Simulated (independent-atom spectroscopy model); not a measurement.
## Electron backscattering and penetration of La₂O₃

Material: La₂O₃, density 6.51 g/cm³ (nominal value). Simulated by single-scattering Monte Carlo in a thick homogeneous target (6000 tracks per energy, so values carry statistical noise): Dirac partial-wave elastic cross sections of free atoms and continuous slowing down by the Joy-Luo formula, without straggling or secondary electrons. Tracks are followed down to 3 % of the beam energy or 100 eV, whichever is larger.

Beam tilt 45° from the normal.

```
beam (keV)  backscatter coefficient  mean exit energy / beam energy  depth holding 99 % of tracks (nm)  median deposition depth (nm)  radius holding 90 % of exits (nm)
         3                     0.44                            0.74                                 76                            19                                 41
        15                     0.47                            0.77                                870                           240                                500
        30                     0.49                            0.78                               2700                           750                               1500
```

Run: 1.9 s of CPU time on 1 thread of Intel(R) Xeon(R) Processor @ 2.60GHz (shared host), peak memory 0.87 GiB.
